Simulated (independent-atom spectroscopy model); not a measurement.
# X-ray reflectivity of Pt / GaAs

Calculated: specular X-ray reflectivity by Parratt recursion with Névot-Croce roughness and Henke factors; no beam divergence or background; θ is the grazing angle of incidence, not 2θ. Photon energy 17479.3 eV; layers from the top.

| layer | density (g/cm³) | thickness (nm) | roughness of its top (nm) |
| --- | --- | --- | --- |
| Pt | 20.75 | 2.25 | 0.56 |
| GaAs | 5.32 | substrate | 0.2 |

(θ (°), log₁₀ R): (0.100, -0.05), (0.150, -0.22), (0.200, -0.55), (0.250, -0.79), (0.300, -1.00), (0.350, -1.21), (0.400, -1.42), (0.450, -1.63), (0.500, -1.84), (0.550, -2.07), (0.600, -2.32), (0.650, -2.58), (0.700, -2.88), (0.750, -3.20), (0.800, -3.55), (0.850, -3.93), (0.900, -4.24), (0.950, -4.34), (1.000, -4.29), (1.050, -4.23), (1.100, -4.20), (1.150, -4.21), (1.200, -4.24), (1.250, -4.30), (1.300, -4.38), (1.350, -4.47), (1.400, -4.58), (1.450, -4.68), (1.500, -4.79), (1.550, -4.90), (1.600, -5.00), (1.650, -5.10), (1.700, -5.18), (1.750, -5.27), (1.800, -5.34), (1.850, -5.42), (1.900, -5.49), (1.950, -5.56), (2.000, -5.64), (2.050, -5.71)

The reflectivity stays below one half from 0.2° on. Away from its ends the grid shows 1 minimum deeper than 0.02 in log₁₀ R, and log₁₀ R is -5.7 at 2.05°.
